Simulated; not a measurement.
A relaxation computed with an electronic-structure code, from input to last step.

```yaml
crystal:
  lattice:
    - [3.9943654002, 0.0, 0.0]
    - [0.0, 3.9943654002, 0.0]
    - [0.0, 0.0, 5.4723947695]
  atoms:
    - { symbol: "Y", position: [0.0, 0.0, 0.0] }
    - { symbol: "Y", position: [0.5, 0.5, 0.0] }
    - { symbol: Re, position: [0.0, 0.5, 0.2602] }
    - { symbol: Re, position: [0.5, 0.0, 0.7398] }
basis:
  ecutwfc: 420
kpoints:
  mp_grid: { grid: [4, 4, 4] }
hamiltonian:
  xc: pbe
scf:
  occupations: { method: gaussian, width: 0.1 }
  lower_state_search: "off"
output:
  forces: true
  stress: true
  eigenvalues: true
relax:
  adjacent_minimum: "off"
  f_tol: 0.04
  max_steps: 70
  cell: { stress_tol: 0.4 }
```

```bash
dft run input.yaml --threads 1 --pin off --max-ram 2560MiB --backend cpu --events-out ev --progress --plain --runs-dir out
```

These are results of an electronic-structure code, DFT PBE, scalar-relativistic, plane waves, PAW, not measurements.

Of 10 frames 10 are shown, positions in Å and forces in eV/Å; the SCF threshold varies from step to step. Steps run on the plane waves of an earlier cell, with a Pulay correction in the pressure. The basis is chosen afresh for the last frame, the zero of the energies, and at times for earlier ones too; energy and pressure step there, also at an unchanged geometry.

```xyz
4
Lattice="3.9944 0.0000 0.0000 0.0000 3.9944 0.0000 0.0000 0.0000 5.4724" Properties=species:S:1:pos:R:3:forces:R:3 pbc="T T T" step=1 free_energy_over_end_meV_per_atom=2758.25 pressure_GPa=34.02
Y     0.0000    0.0000    0.0000    0.0000    0.0000    0.0000
Y     1.9972    1.9972    0.0000    0.0000    0.0000    0.0000
Re    0.0000    1.9972    1.4239    0.0000    0.0000    7.5306
Re    1.9972    0.0000    4.0485    0.0000    0.0000   -7.5306
4
Lattice="4.1084 0.0000 0.0000 0.0000 4.1084 0.0000 0.0000 0.0000 5.5242" Properties=species:S:1:pos:R:3:forces:R:3 pbc="T T T" step=2 free_energy_over_end_meV_per_atom=1923.29 pressure_GPa=16.40
Y     0.0000    0.0000    0.0000    0.0000    0.0000    0.0000
Y     2.0542    2.0542    0.0000    0.0000    0.0000    0.0000
Re    0.0000    2.0542    1.6342    0.0000    0.0000    4.8116
Re    2.0542    0.0000    3.8900    0.0000    0.0000   -4.8116
4
Lattice="4.1716 0.0000 0.0000 0.0000 4.1716 0.0000 0.0000 0.0000 5.4897" Properties=species:S:1:pos:R:3:forces:R:3 pbc="T T T" step=3 free_energy_over_end_meV_per_atom=1400.44 pressure_GPa=6.33
Y     0.0000    0.0000    0.0000    0.0000    0.0000    0.0000
Y     2.0858    2.0858    0.0000    0.0000    0.0000    0.0000
Re    0.0000    2.0858    1.8194    0.0000    0.0000    4.3541
Re    2.0858    0.0000    3.6703    0.0000    0.0000   -4.3541
4
Lattice="4.1889 0.0000 0.0000 0.0000 4.1889 0.0000 0.0000 0.0000 5.4368" Properties=species:S:1:pos:R:3:forces:R:3 pbc="T T T" step=4 free_energy_over_end_meV_per_atom=994.92 pressure_GPa=-1.57
Y     0.0000    0.0000    0.0000    0.0000    0.0000    0.0000
Y     2.0945    2.0945    0.0000    0.0000    0.0000    0.0000
Re    0.0000    2.0945    1.9952    0.0000    0.0000    3.6458
Re    2.0945    0.0000    3.4415    0.0000    0.0000   -3.6458
4
Lattice="4.1776 0.0000 0.0000 0.0000 4.1776 0.0000 0.0000 0.0000 5.2961" Properties=species:S:1:pos:R:3:forces:R:3 pbc="T T T" step=5 free_energy_over_end_meV_per_atom=636.07 pressure_GPa=-5.93
Y     0.0000    0.0000    0.0000    0.0000    0.0000    0.0000
Y     2.0888    2.0888    0.0000    0.0000    0.0000    0.0000
Re    0.0000    2.0888    2.1322    0.0000    0.0000    2.8151
Re    2.0888    0.0000    3.1640    0.0000    0.0000   -2.8151
4
Lattice="4.1556 0.0000 0.0000 0.0000 4.1556 0.0000 0.0000 0.0000 5.0555" Properties=species:S:1:pos:R:3:forces:R:3 pbc="T T T" step=6 free_energy_over_end_meV_per_atom=301.67 pressure_GPa=-6.21
Y     0.0000    0.0000    0.0000    0.0000    0.0000    0.0000
Y     2.0778    2.0778    0.0000    0.0000    0.0000    0.0000
Re    0.0000    2.0778    2.2133    0.0000    0.0000    2.7284
Re    2.0778    0.0000    2.8422    0.0000    0.0000   -2.7284
4
Lattice="4.1217 0.0000 0.0000 0.0000 4.1217 0.0000 0.0000 0.0000 4.8602" Properties=species:S:1:pos:R:3:forces:R:3 pbc="T T T" step=7 free_energy_over_end_meV_per_atom=52.57 pressure_GPa=-3.22
Y     0.0000    0.0000    0.0000    0.0000    0.0000    0.0000
Y     2.0609    2.0609    0.0000    0.0000    0.0000    0.0000
Re    0.0000    2.0609    2.3031    0.0000    0.0000    1.2704
Re    2.0609    0.0000    2.5571    0.0000    0.0000   -1.2704
4
Lattice="4.1815 0.0000 0.0000 0.0000 4.1815 0.0000 0.0000 0.0000 4.6164" Properties=species:S:1:pos:R:3:forces:R:3 pbc="T T T" step=8 free_energy_over_end_meV_per_atom=0.67 pressure_GPa=-0.16
Y     0.0000    0.0000    0.0000    0.0000    0.0000    0.0000
Y     2.0907    2.0907    0.0000    0.0000    0.0000    0.0000
Re    0.0000    2.0907    2.2932    0.0000    0.0000    0.1460
Re    2.0907    0.0000    2.3232    0.0000    0.0000   -0.1460
4
Lattice="4.1641 0.0000 0.0000 0.0000 4.1641 0.0000 0.0000 0.0000 4.6436" Properties=species:S:1:pos:R:3:forces:R:3 pbc="T T T" step=9 free_energy_over_end_meV_per_atom=-0.18 pressure_GPa=0.01
Y     0.0000    0.0000    0.0000    0.0000    0.0000    0.0000
Y     2.0820    2.0820    0.0000    0.0000    0.0000    0.0000
Re    0.0000    2.0820    2.3207    0.0000    0.0000    0.0114
Re    2.0820    0.0000    2.3229    0.0000    0.0000   -0.0114
4
Lattice="4.1641 0.0000 0.0000 0.0000 4.1641 0.0000 0.0000 0.0000 4.6436" Properties=species:S:1:pos:R:3:forces:R:3 pbc="T T T" step=10 free_energy_over_end_meV_per_atom=0.00 pressure_GPa=0.00
Y     0.0000    0.0000    0.0000    0.0000    0.0000    0.0000
Y     2.0820    2.0820    0.0000    0.0000    0.0000    0.0000
Re    0.0000    2.0820    2.3207    0.0000    0.0000    0.0114
Re    2.0820    0.0000    2.3229    0.0000    0.0000   -0.0114
```

The start puts this composition into another compound's structure type, which needn't suit it. At the end the space group is P4/mmm (tolerance 0.05 Å).

It took 17 s on 1 thread of Intel(R) Xeon(R) 6975P-C (Granite Rapids), with other jobs on the host, peak memory 0.43 GiB.

The k mesh is coarse. Spin–orbit coupling is left out, which can shift energies with elements as heavy as these.